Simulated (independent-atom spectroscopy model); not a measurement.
# X-ray reflectivity of Ag / HfN / Au / GaAs

Model calculation of the specular X-ray reflectivity by Parratt recursion with Névot-Croce roughness and Henke factors; no beam divergence or background; θ is the grazing angle of incidence, not 2θ. Photon energy 8047.8 eV; layers from the top.

| layer | density (g/cm³) | thickness (nm) | roughness of its top (nm) |
| --- | --- | --- | --- |
| Ag | 9.18 | 8.92 | 0.98 |
| HfN | 12.52 | 26 | 0.99 |
| Au | 18.03 | 12.6 | 0.71 |
| GaAs | 5.32 | substrate | 0.86 |

| θ (°) | log₁₀ R |
| --- | --- |
| 0.07 | -0.01 |
| 0.09 | -0.02 |
| 0.11 | -0.02 |
| 0.13 | -0.03 |
| 0.15 | -0.03 |
| 0.17 | -0.04 |
| 0.19 | -0.04 |
| 0.21 | -0.05 |
| 0.23 | -0.06 |
| 0.25 | -0.06 |
| 0.27 | -0.07 |
| 0.29 | -0.08 |
| 0.31 | -0.09 |
| 0.33 | -0.11 |
| 0.35 | -0.13 |
| 0.37 | -0.15 |
| 0.39 | -0.19 |
| 0.41 | -0.26 |
| 0.43 | -0.42 |
| 0.45 | -0.89 |
| 0.47 | -1.12 |
| 0.49 | -2.42 |
| 0.51 | -1.03 |
| 0.53 | -1.31 |
| 0.55 | -2.04 |
| 0.57 | -1.13 |
| 0.59 | -1.36 |
| 0.61 | -2.10 |
| 0.63 | -1.89 |
| 0.65 | -2.00 |
| 0.67 | -1.80 |
| 0.69 | -1.69 |
| 0.71 | -2.12 |
| 0.73 | -3.79 |
| 0.75 | -2.09 |
| 0.77 | -1.94 |
| 0.79 | -2.35 |
| 0.81 | -4.38 |
| 0.83 | -2.83 |
| 0.85 | -2.69 |

The reflectivity stays below one half from 0.43° on. Away from its ends the grid shows 6 minima deeper than 0.02 in log₁₀ R, and log₁₀ R is -2.7 at 0.85°.
